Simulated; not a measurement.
ZnCdSe$_{2}$ in space group P-4m2 (No. 115; Zn on 1c, Cd on 1a, Se on 2g) at seven volumes, LDA (plane waves, PAW), shape and atoms relaxed at each. One row is withheld.

```json
[
 {"V (Å³/atom)": "22.028", "P (GPa)": "7.51", "gap on the k-mesh (eV)": "0.95"},
 {"V (Å³/atom)": "22.754", "P (GPa)": "4.58", "gap on the k-mesh (eV)": "0.86"},
 {"V (Å³/atom)": "23.480", "P (GPa)": "2.10", "gap on the k-mesh (eV)": "0.78"},
 {"V (Å³/atom)": "24.206", "P (GPa)": "0.00", "gap on the k-mesh (eV)": "0.69"},
 {"V (Å³/atom)": "24.932", "P (GPa)": "-1.77", "gap on the k-mesh (eV)": "0.61"},
 {"V (Å³/atom)": "25.659", "P (GPa)": "-3.26", "gap on the k-mesh (eV)": "0.53"},
 {"V (Å³/atom)": "26.385", "P (GPa)": "?", "gap on the k-mesh (eV)": "?"}
]
```

Q: Fit the shown pressures and predict the withheld one.

A: P = (3/2)B₀(x^(7/2) − x^(5/2))[1 + (3/4)(B′ − 4)(x − 1)] with x = (V₀/V)^(2/3). Least squares on the six rows gives V₀ = 24.208 Å³/atom, B₀ = 64.1 GPa, B′ = 4.60. At V = 26.385, x = 0.9442 and P = -4.53 GPa. The run itself gave -4.53 GPa.

Q: Do the same for the gap.

A: A parabola in y = ln(V/V₀) gives E_g = 0.69 + (-2.8)y + (0)y² eV; at y = 0.0861 that is 0.45 eV. The run gave 0.45 eV.

The workflow started from a Materials Project entry (that database holds measured and hypothetical structures alike); the Crystallography Open Database copy checked does not list it. Its standing as an ambient phase is unchecked. Symmetry was held in the LDA relaxation; phonons on a q-mesh show no instability. Scalar-relativistic: spin–orbit coupling is off unless named, which matters more the heavier the elements.

Potentials: the later of the program's two PAW sets.
